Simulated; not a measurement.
How much do the gradients of RbSb4F13 depend on the method?

Cell: a structure deposited in the COD, its atoms then relaxed with PBE in this cell.

Space group I4/m (No. 87); a = 9.6350, c = 6.5630 Å.

| site | Wyckoff | site symmetry | x | y | z |
| --- | --- | --- | --- | --- | --- |
| Rb | 2b | 4/m.. | 0.0000 | 0.0000 | 0.5000 |
| Sb | 8h | m.. | 0.2771 | 0.9937 | 0.0000 |
| F6 | 2a | 4/m.. | 0.0000 | 0.0000 | 0.0000 |
| F7 | 8h | m.. | 0.3766 | 0.9386 | 0.5000 |
| F11 | 16i | 1 | 0.1126 | 0.7918 | 0.7780 |

One atom of each set is listed; the run and its k-mesh use a cell of 18 atoms with edges of 7.56, 7.56, 7.56 Å.

First run. Computed with an electronic-structure code: DFT, PBE, plane waves and PAW, scalar-relativistic, 420 eV cutoff, Γ-centred 5×5×5 k-points, Fermi–Dirac smearing 0.02 eV.

```json
{"site": "Rb", "V_zz (10²¹ V/m²)": "-2.19", "η": "0.00"}
{"site": "Sb", "V_zz (10²¹ V/m²)": "-31.7", "η": "0.15"}
{"site": "F6", "V_zz (10²¹ V/m²)": "-7.58", "η": "0.00"}
{"site": "F7", "V_zz (10²¹ V/m²)": "10.60", "η": "0.23"}
{"site": "F11", "V_zz (10²¹ V/m²)": "11.69", "η": "0.26"}
```

Second run. The same atoms and settings, except that the functional is r2SCAN and the cutoff is 500 eV.

Task: Given the first result, estimate the second.

Result: 

```tsv
site	V_zz	η	change of V_zz
Rb	-2.03	0.00	+0.16
Sb	-33.9	0.16	-2.18
F6	-7.34	0.00	+0.24
F7	10.68	0.25	+0.08
F11	12.02	0.24	+0.33
```

The largest change of V_zz is on Sb, from -31.7 to -33.9. In per cent, |V_zz| changes by -7 on Rb, +7 on Sb, -3 to +3 on F (all sites that start above 0.5).

Without spin–orbit coupling (the program notes it for Rb and Sb) the gradients can shift by some per cent, and by up to a factor of two, as the program warns. With these PAW files V_zz is typically within 2 to 3 % of all-electron values, but misses above 10 % occur on Sb. The database positions were far from equilibrium, so the relaxed structure may not be the compound's real one.
For the second run: The largest force is 0.8 eV/Å, so the atoms aren't at the calculated equilibrium and relaxing them would move these values.

Of two timed runs behind this (inputs of 18 atoms), the shorter took 57 s of wall time and the longer 1.9 min, on one thread of Intel Xeon 6975P-C (Granite Rapids). Launch command: `dft run input.yaml --threads 1 --pin off --max-ram 3072MiB --backend cpu --events-out ev --progress --plain --runs-dir out`. The hosts were shared, so the times are rough. The program was a development build.
